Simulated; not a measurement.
This HfIn4SiO6 structure is the end of a relaxation. The cell was found from a structure generator's guess, not taken from experiment.

Theory: DFT PBE, scalar-relativistic, plane waves, PAW. Cutoff 420 eV, Γ-centred mesh, Gaussian smearing, no spin polarisation.

```
Hf In Si O
1.0
     2.41419   -8.12948    0.00000
     2.41419    8.12948    0.00000
    -0.99580    0.00000    4.72923
Hf In Si O
1 4 1 6
Direct
  0.00000 0.00000 0.00000
  0.66321 0.33679 0.00000
  0.16197 0.83803 0.50000
  0.33679 0.66321 0.00000
  0.83803 0.16197 0.50000
  0.50000 0.50000 0.50000
  0.73033 0.73033 0.27051
  0.26967 0.26967 0.72949
  0.19575 0.35695 0.27609
  0.64305 0.80425 0.72391
  0.80425 0.64305 0.72391
  0.35695 0.19575 0.27609
```

Energies over the elements count from the elements' standard structures at the same level (O₂ as a molecule), with no fitted energy shifts.

Q: What space group does it have?

A: C2/m (No. 12). Conventional cell: a = 4.828 Å, b = 16.259 Å, c = 4.833 Å, β = 101.9°. Around Hf lie 6 O at 2.03–2.13 Å and 2 Si at 3.04 Å; In on its first site has 2 O at 2.31 Å; Si has 2 O at 1.72 Å, 4 O at 1.89 Å and 2 Hf at 3.04 Å; O on a site of symmetry m has 1 Si at 1.72 Å and 1 Hf at 2.03 Å; 2 more sites not described.

Q: What is its formation energy per atom?

A: −1.79 eV/atom. A negative formation energy is needed for stability but isn't enough: competing phases decide.

Q: Is it a metal?

A: There is no gap on the 8×8×8 mesh, but valence and conduction bands overlap by only 0.24 eV, so at this level it is a semimetal.

The last run used an 8×8×8 mesh for its 12-atom cell and Gaussian smearing of 0.10 eV. Weakly bound directions are ill-defined at this level, which has no dispersion term. These runs have no spin–orbit coupling, which can matter for Hf. The zero gap may come from the functional, which often closes small gaps, or the cell may be a true semimetal. Symmetry constrained the relaxation, so the result can be a saddle point.

Run times: of two of the runs behind this (PBE cell relaxation; inputs of 12 atoms), the shorter took 6 min of wall time and the longer 29 min, on one thread of Arm Neoverse V2. Launch command: `dft run input.yaml --threads 1 --pin off --max-ram 2816MiB --backend cpu --events-out ev --progress --plain --runs-dir out`. The hosts were shared, so the times are rough. The program was a development build.
